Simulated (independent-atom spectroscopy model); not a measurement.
X-ray reflectivity of BaTiO₃ / Ni / Si

Simulated: specular X-ray reflectivity by Parratt recursion with Névot-Croce roughness and Henke factors; no beam divergence or background; θ is the grazing angle of incidence, not 2θ. Photon energy 8047.8 eV; layers from the top.

| layer | density (g/cm³) | thickness (nm) | roughness of its top (nm) |
| --- | --- | --- | --- |
| BaTiO₃ | 5.41 | 48.2 | 0.29 |
| Ni | 8.54 | 8.56 | 0.89 |
| Si | 2.33 | substrate | 0.36 |

```csv
θ (°),log₁₀ R
0.07,-0.02
0.09,-0.03
0.11,-0.03
0.13,-0.04
0.15,-0.05
0.17,-0.06
0.19,-0.07
0.21,-0.08
0.23,-0.10
0.25,-0.12
0.27,-0.15
0.29,-0.21
0.31,-0.34
0.33,-0.57
0.35,-0.96
0.37,-0.82
0.39,-1.44
0.41,-1.14
0.43,-1.11
0.45,-2.79
0.47,-1.27
0.49,-1.39
0.51,-3.15
0.53,-1.63
0.55,-1.64
0.57,-2.62
0.59,-2.11
0.61,-1.96
0.63,-2.52
0.65,-2.38
0.67,-2.20
0.69,-2.74
0.71,-2.62
0.73,-2.23
0.75,-2.54
0.77,-3.65
0.79,-2.42
0.81,-2.31
0.83,-3.00
0.85,-3.23
0.87,-2.45
0.89,-2.53
0.91,-3.63
0.93,-3.08
0.95,-2.61
0.97,-2.87
0.99,-4.35
1.01,-3.08
1.03,-2.86
1.05,-3.34
1.07,-3.83
1.09,-3.10
1.11,-3.16
1.13,-3.99
1.15,-3.48
1.17,-3.13
1.19,-3.46
1.21,-4.54
1.23,-3.36
1.25,-3.20
```

The reflectivity stays below one half from 0.31° on. Away from its ends the grid shows 14 minima deeper than 0.02 in log₁₀ R, and log₁₀ R is -3.2 at 1.25°. Above the critical angle this step would barely resolve the fastest fringes.
